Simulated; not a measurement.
# InGa5P6: balancing the decomposition

Theory: DFT PBE, scalar-relativistic, plane waves, PAW. All cells share a 420 eV cutoff and Γ-centred k meshes spaced at most about 0.3 Å⁻¹ (about 0.25 or finer for metals, 2π included). No spin polarisation.

Formation energies are uncorrected and refer to the elements' standard structures at the same level. The references include black phosphorus.

All energies are static (0 K, no zero-point motion). The reference form of P is held partly by dispersion forces, which this level lacks.

A trial structure of InGa5P6 (reached from: In and Ga ordered on rock salt sites; relaxed: space group Pmmm (No. 47), a = 3.671 Å, b = 5.266 Å, c = 11.099 Å) has a formation energy of -0.004 eV/atom. At its composition the lowest mixture among the elements and 7 reference phases computed alike (others may be missing) consists of these:

```json
{"phase": "GaP (F-43m)", "source": "Materials Project", "ΔE_f (eV/atom)": "-0.432"}
{"phase": "InP (F-43m)", "source": "Materials Project", "ΔE_f (eV/atom)": "-0.245"}
```

Problem. Write the balanced decomposition and find its energy per atom, per formula unit and per mole of formula units.

Solution. Balancing In, Ga and P gives InGa5P6 → 5 GaP + InP. The left side holds 12 atoms, and the products take 10/12 (GaP) and 2/12 (InP) of them. The mixture therefore lies at 10/12 × (-0.432) + 2/12 × (-0.245) = -0.401 eV/atom. The reaction energy is -0.401 − (-0.004) = -0.397 eV/atom. Times 12 atoms that is -4.764 eV per InGa5P6, and times 96.485 it is -460 kJ per mole of InGa5P6. Decomposition is downhill, so the trial structure is unstable against this mixture.
